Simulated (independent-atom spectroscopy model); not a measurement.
DySi₂Ru₂: ion backscattering

Material: DySi₂Ru₂, density 8.713 g/cm³ (from a cell in the Crystallography Open Database). Simulated ion backscattering from a thin film (Rutherford cross sections with L'Ecuyer screening, mean atomic weights, no energy loss or resonances); ideal resolution, and atoms about as light as the ion give no peak.

Input settings:

```yaml
task: "rbs"
elements: ["Dy", "Si", "Ru"]
counts: [1, 2, 2]
density: 8.713   # g/cm^3
ion: "H"
ion_energy: 0.3   # MeV
scattering_angle: 160   # deg
```

Conditions: 0.3 MeV ¹H ions, scattering angle 160°.

```csv
energy (keV),assignment,relative intensity,kinematic factor,cross section (b/sr)
261.0,Si,9.3,0.8701,2.98
288.6,Ru,90.6,0.9621,28.9
292.9,Dy,100.0,0.9762,63.8
```
